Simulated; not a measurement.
Input:

Input:
```yaml
crystal:
  lattice:
    - [3.7684308509, 0.0, 0.0]
    - [-1.8842154255, 3.2635568493, 0.0]
    - [0.0, 0.0, 46.0]
  periodic: [true, true, false]
  atoms:
    - { symbol: P, position: [0.3333333333, 0.6666666667, 0.3910080477] }
    - { symbol: Ge, position: [0.6666666667, 0.3333333333, 0.4132936866] }
    - { symbol: P, position: [0.6666666667, 0.3333333333, 0.4634338072] }
    - { symbol: Y, position: [0.0, 0.0, 0.5] }
    - { symbol: P, position: [0.3333333333, 0.6666666667, 0.5365661928] }
    - { symbol: Ge, position: [0.3333333333, 0.6666666667, 0.5867063134] }
    - { symbol: P, position: [0.6666666667, 0.3333333333, 0.6089919523] }
kpoints:
  mp_grid: { grid: [18, 18, 1] }
hamiltonian:
  xc: pbe
  pseudopotentials: { kind: paw }
scf:
  occupations: { method: fermi_dirac, width: 0.1 }
phonons:
  method: dfpt
  response_accuracy: low
  eigenvectors: true
  rigid_motions: translations
```

Output (shortened):

```
Pseudopotential: P, paw, valence charge 5
Pseudopotential: Ge, paw, valence charge 14
Pseudopotential: Y, paw, valence charge 11
Functional definition: PBE
Crystal: 7 atoms, lattice volume = 565.730 Å³
Basis set: ecut = 420 eV, 11109 PW (Γ), exchange–correlation on 54×54×640 points (8 copies of the dense FFT grid, shifted against one another)
Bands: 37, of which v1, the nominal top of the filled ones, is band 30 counted from 1 (29 counted from 0)
Symmetry: 12 space group operations
k-points: 91 of 324 (irreducible under 2 space group operations, time reversal used)
SCF iter   1: F=—  HF=-15463.045390 eV  |F-HF|=—  |Δ(HF+E_count)|=         —  Δρ=1.42e-3  dr2=5.01e-2  ethr=1.77e-3  ⟨swp⟩=13.1  Hψ=22217  notcnv=0
preconditioner: auto → LDOS
SCF iter   2: F=—  HF=-15463.056780 eV  |F-HF|=—  |Δ(HF+E_count)|=   1.14e-2  Δρ=1.62e-3  dr2=1.48e-1  ethr=8.50e-5  ⟨swp⟩=3.1  Hψ=8270  notcnv=0  defer=28
SCF iter   3: F=—  HF=-15463.041177 eV  |F-HF|=—  |Δ(HF+E_count)|=   1.56e-2  Δρ=4.11e-4  dr2=9.32e-3  ethr=8.50e-5  ⟨swp⟩=2.3  Hψ=5000  notcnv=0  defer=28
SCF iter   4: F=—  HF=-15463.039947 eV  |F-HF|=—  |Δ(HF+E_count)|=   1.23e-3  Δρ=1.01e-4  dr2=2.24e-4  ethr=1.58e-5  ⟨swp⟩=2.6  Hψ=4681  notcnv=0  defer=28
SCF iter   5: F=—  HF=-15463.039954 eV  |F-HF|=—  |Δ(HF+E_count)|=   7.36e-6  Δρ=3.78e-5  dr2=1.39e-5  ethr=3.79e-7  ⟨swp⟩=3.2  Hψ=6941  notcnv=0  defer=28
SCF iter   6: F=—  HF=-15463.039952 eV  |F-HF|=—  |Δ(HF+E_count)|=   2.41e-6  Δρ=1.56e-5  dr2=3.17e-6  ethr=2.36e-8  ⟨swp⟩=2.9  Hψ=6907  notcnv=0  defer=28
SCF iter   7: F=—  HF=-15463.040009 eV  |F-HF|=—  |Δ(HF+E_count)|=   5.67e-5  Δρ=4.38e-6  dr2=1.74e-7  ethr=5.37e-9  ⟨swp⟩=2.7  Hψ=6602  notcnv=0  defer=11
SCF iter   8: F=—  HF=-15463.040009 eV  |F-HF|=—  |Δ(HF+E_count)|=   6.92e-8  Δρ=1.25e-6  dr2=1.61e-8  ethr=2.94e-10  ⟨swp⟩=3.9  Hψ=7988  notcnv=0  defer=11
SCF iter  11: F=-15463.040009 eV  HF=-15463.040009 eV  |F-HF|=1.82e-12  |Δ(HF+E_count)|=  4.89e-10  Δρ=1.68e-8  dr2=1.44e-12  ethr=1.00e-12  ⟨swp⟩=14.2  Hψ=22971  notcnv=0
SCF 1 converged in 11 iterations: F = -15463.040009 eV  dr2 = 1.44e-12
DFPT response loops at Γ: preconditioner auto → none (partly filled bands, converged f_vac=0.698); β = 0.50; Broyden in place of MSR1
SCF converged after 11 iterations
Free energy (F): -15463.040009 eV
Harris-Foulkes:  -15463.040009 eV  (|F-HF|=1.82e-12)
Internal energy: -15462.987271 eV  (E = F + TS)
E sigma→0 (E₀):  -15463.013640 eV
Entropy (-TS):   -0.052738 eV (-7.534 meV/atom)
Fermi energy:    -5.456273 eV
--- Per-component energies (eV) ---
  E_band       = -1178.818610
  E_kinetic    = 804.366894
  E_local      = -196374.222259  (includes V_loc(G=0)·N_el)
  E_nonlocal   = 1024.224284
  E_hartree    = 97323.204637
  E_xc         = -567.793232
  E_vxc        = -567.806145  (∫ρ·V_xc dr)
  E_paw        = -9144.170934  (= ΣΔE_a)
  E_vpaw       = -711.791344  (= ΣTr[D̂ρ^β])
  E_aug_tail   = 0.000610  (compensation charges beyond the density's cutoff)
  E_ewald      = 91471.402730
  E_smearing   = -0.052738  (= −TS)
  E_closure    = 0.000000  (closes the sum)
  Σ components = -15463.040009   (vs F -15463.040009, Δ=0.00e0)
  [band-id]    e_kinetic+e_local+e_nonlocal+2·e_hartree+e_vxc+e_vpaw+e_augmentation_tail = -1178.818686   (vs E_band -1178.818610, Δ=-7.70e-5)
--- Band table (eV; the first three rows and the last of 91) ---
  k-point 0: bands = ["-46.9368", "-30.1453", "-30.1453", "-30.1331", "-30.1331", "-30.1331", "-30.1331", "-30.1094", "-30.1094", "-30.1094", "-30.1094", "-27.0359", "-26.9187", "-26.9187", "-18.1668", "-18.1420", "-15.7336", "-15.0711", "-11.3657", …
  k-point 1: bands = ["-46.9359", "-30.1451", "-30.1451", "-30.1333", "-30.1333", "-30.1329", "-30.1329", "-30.1094", "-30.1094", "-30.1093", "-30.1093", "-27.0333", "-26.9301", "-26.9211", "-18.1309", "-18.1066", "-15.7030", "-15.0622", "-11.3501", …
  k-point 2: bands = ["-46.9336", "-30.1446", "-30.1446", "-30.1337", "-30.1337", "-30.1323", "-30.1323", "-30.1097", "-30.1097", "-30.1090", "-30.1090", "-27.0259", "-26.9626", "-26.9280", "-18.0239", "-18.0009", "-15.6144", "-15.0366", "-11.3153", …
  k-point 90: bands = ["-46.9094", "-30.1401", "-30.1401", "-30.1361", "-30.1361", "-30.1286", "-30.1286", "-30.1105", "-30.1105", "-30.1062", "-30.1062", "-27.2133", "-27.0667", "-26.9482", "-16.2420", "-16.2326", "-14.9067", "-14.8598", "-12.7829", …
--- Phonons (Γ-DFPT): 8 representative perturbations + reference, on 91 of 324 k-points (Σ response iterations 29) ---
  ASR residual: 1.054e-3 → 0.000e0 eV/Å²; symmetrization residual: 5.088e-4 eV/Å²
  ASR residual per site (eV/Å²): 4.01e-5 5.90e-4 1.05e-3 9.30e-4 1.05e-3 5.90e-4 4.01e-5
  Γ frequencies (cm⁻¹): 0.00 0.00 0.00 38.06 38.06 60.67 60.67 104.13 149.15 159.70 159.70 225.97 225.97 317.88 321.13 325.94 325.94 326.00 326.00 382.28 409.86
  non-analytic LO–TO correction: not included (Born effective charges unavailable; polar crystals: no LO–TO splitting at Γ)
```

Cost: roughly 30 core-minutes on shared cores.

Space group P-3m1 (MA2Z4 (octahedral core, outer Z over the far inner Z)-type). The layer was typed in or built on a layer type; whether it exists free-standing was not checked. Symmetry was held in the PBE relaxation; whether a distortion lowers the energy is not shown. The run is not spin-polarised. As this level gives no gap, phonon frequencies hold no LO–TO term and depend on the k-mesh and smearing (Fermi–Dirac, 0.1 eV here). Scalar-relativistic: spin–orbit coupling is off unless named, which matters more the heavier the elements.

Potentials: the later of the program's two PAW sets.

The program is a plane-wave DFT code.
